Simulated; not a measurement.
# Zr$_{3}$Pb: what symmetry allows forces and stress to be

```xyz
4
Lattice="-2.1923 2.1923 4.8196 2.1923 -2.1923 4.8196 2.1923 2.1923 -4.8196" Properties=species:S:1:pos:R:3 pbc="T T T"
Zr    0.0000    2.1923    2.4098
Zr    2.1923    0.0000    2.4098
Zr    0.0000    0.0000    4.8196
Pb    0.0000    0.0000    0.1500
```

Method: DFT PBE, scalar-relativistic, plane waves, PAW.

Cutoff 420 eV; k points 12×12×12 on the computed 4-atom cell (Γ-centred); Gaussian smearing, width 0.10 eV; no spin polarisation.

This distorted cell has space group I4mm, with 8 operations.

Question: Without a calculation: in which directions can each atom feel a force?

Answer: A force must be left unchanged by every operation that keeps its atom in place, so it lies in the space that those operations leave fixed. Atoms that the group maps onto each other feel forces of one size.
```csv
atom,site symmetry,operations at the site,equivalent to atom,allowed force (Cartesian)
Zr1,2mm.,4,1,"along (0.00, 0.00, 1.00)"
Zr2,2mm.,4,1,"along (0.00, 0.00, 1.00)"
Zr3,4mm,8,3,"along (0.00, 0.00, 1.00)"
Pb4,4mm,8,4,"along (0.00, 0.00, 1.00)"
```

That leaves 3 independent force components of 12, tied by 1 condition that the forces sum to zero, so 2 remain. A relaxation in this cell that keeps the symmetry moves the atoms in these directions alone.

Question: And the stress tensor?

Answer: It must be invariant under the point group, which leaves 2 independent components: yz, xz, xy vanish; xx = yy.

Question: Do the computed values obey this?

Answer: Yes. Forces (eV/Å):
```
Zr1  0.000  0.000  0.420
Zr2  0.000  0.000  0.420
Zr3  0.000  0.000  0.021
Pb4  0.000  0.000 -0.860
```

Stress (GPa, compression positive, xx yy zz yz xz xy): 0.72 0.72 0.92 0.00 0.00 0.00. The program imposes the same operations on density, forces and stress, so this confirms the analysis and is no independent test of the calculation.

Spin–orbit coupling is left out, which can shift energies with elements as heavy as these.

Timing: the PBE single point behind this (4 atoms in its input) took 44 s of wall time on one thread (processor not recorded). The program was a development build.
